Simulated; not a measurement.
**Relaxing Ti$_{3}$Si$_{8}$Sn**

Method: DFT PBEsol, scalar-relativistic, plane waves, PAW. (420 eV cutoff, 6×6×6 k-mesh, Gaussian smearing of 0.10 eV, no spin polarisation)

What was changed: 1 of 4 Ti sites taken by Sn, cell and atoms relaxed.

Command:

```bash
dft run input.yaml --threads 2 --pin off --max-ram 5120MiB --backend cpu --events-out ev --progress --plain --runs-dir out
```

Input:

```yaml
crystal:
  lattice:
    - [5.3344112866, 0.0, 0.0]
    - [0.0, -4.2244705428, 4.0678819052]
    - [0.0, -4.2244705428, -4.0678819052]
  atoms:
    - { symbol: Ti, position: [0.25, 0.5, 0.0] }
    - { symbol: Ti, position: [0.75, 0.0, 0.5] }
    - { symbol: Sn, position: [0.0, 0.5, 0.5] }
    - { symbol: Ti, position: [0.5, 1.0, 0.0] }
    - { symbol: Si, position: [0.75, 0.6554330351, 0.1554330351] }
    - { symbol: Si, position: [0.25, 0.1554330351, 0.6554330351] }
    - { symbol: Si, position: [0.75, 0.3445669649, 0.8445669649] }
    - { symbol: Si, position: [0.25, 0.8445669649, 0.3445669649] }
    - { symbol: Si, position: [1.0, 0.8445669649, 0.8445669649] }
    - { symbol: Si, position: [0.5, 0.3445669649, 0.3445669649] }
    - { symbol: Si, position: [0.0, 0.1554330351, 0.1554330351] }
    - { symbol: Si, position: [0.5, 0.6554330351, 0.6554330351] }
basis:
  ecutwfc: 420
kpoints:
  mp_grid: { grid: [6, 6, 6] }
hamiltonian:
  xc: pbesol
scf:
  occupations: { method: gaussian, width: 0.1 }
output:
  forces: true
  stress: true
  eigenvalues: true
relax:
  adjacent_minimum: "off"
  f_tol: 0.015
  max_steps: 60
  cell: { stress_tol: 0.15 }
```

F is the free energy. Steps run on the plane waves of an earlier cell, but the last one, and at times one on the way, on a freshly chosen basis, so a repeated geometry can differ a little in energy.

Steps:

| step | F − F(1) (eV) | largest force component (eV/Å) | V (Å³/atom) | P (GPa) |
| --- | --- | --- | --- | --- |
| 1 | 0.0000 | 1.081 | 15.278 | 0.72 |
| 2 | -1.3026 | 0.826 | 15.012 | -0.04 |
| 3 | -1.8709 | 0.612 | 14.688 | 2.15 |
| 4 | -1.9664 | 0.458 | 15.111 | -0.32 |
| 5 | -2.0327 | 0.168 | 15.020 | -0.09 |
| 6 | -2.0381 | 0.041 | 15.007 | -0.05 |
| 7 | -2.0385 | 0.011 | 15.001 | -0.05 |
| 8 | -2.0437 | 0.011 | 15.001 | 0.00 |

Relaxed structure:

```yaml
crystal:
  lattice:
    - [4.76604, 0.00000, 0.00000]
    - [0.00000, -4.27032, 4.42240]
    - [0.00000, -4.27032, -4.42240]
  atoms:
    - { symbol: Ti, position: [0.25210, 0.50000, 0.00000] }
    - { symbol: Ti, position: [0.74790, 0.00000, 0.50000] }
    - { symbol: Sn, position: [0.00000, 0.50000, 0.50000] }
    - { symbol: Ti, position: [0.50000, 0.00000, 0.00000] }
    - { symbol: Si, position: [0.74007, 0.66223, 0.13784] }
    - { symbol: Si, position: [0.25993, 0.13784, 0.66223] }
    - { symbol: Si, position: [0.74007, 0.33777, 0.86216] }
    - { symbol: Si, position: [0.25993, 0.86216, 0.33777] }
    - { symbol: Si, position: [0.00000, 0.85852, 0.85852] }
    - { symbol: Si, position: [0.50000, 0.30475, 0.30475] }
    - { symbol: Si, position: [0.00000, 0.14148, 0.14148] }
    - { symbol: Si, position: [0.50000, 0.69525, 0.69525] }
```

The structure is orthorhombic, space group C222 (No. 21). Conventional cell: a = 8.541 Å, b = 8.845 Å, c = 4.766 Å, α = 90.00°, β = 90.00°, γ = 90.00°. Ti (site symmetry 2) has 8 Si at 2.55 to 2.76 Å as nearest neighbours. Sn (site symmetry 222) is surrounded by 10 Si at 2.76 to 3.06 Å. Ti (site symmetry 222) has 10 Si at 2.54 to 2.67 Å as nearest neighbours. Around Si (site symmetry 1) lie 3 Si at 2.47 to 2.71 Å and 3 Ti at 2.54 to 2.76 Å and 1 Sn at 2.76 Å. Around Si (site symmetry 2) lie 5 Si at 2.42 to 2.76 Å and 4 Ti at 2.67 to 2.68 Å. Si (site symmetry 2) is surrounded by 3 Ti at 2.55 to 2.60 Å and 6 Si at 2.71 to 2.97 Å and 2 Sn at 2.91 Å.

The run converged. It took 4.7 min on 2 threads of Arm Neoverse V1, with other jobs on the host, peak memory 0.69 GiB.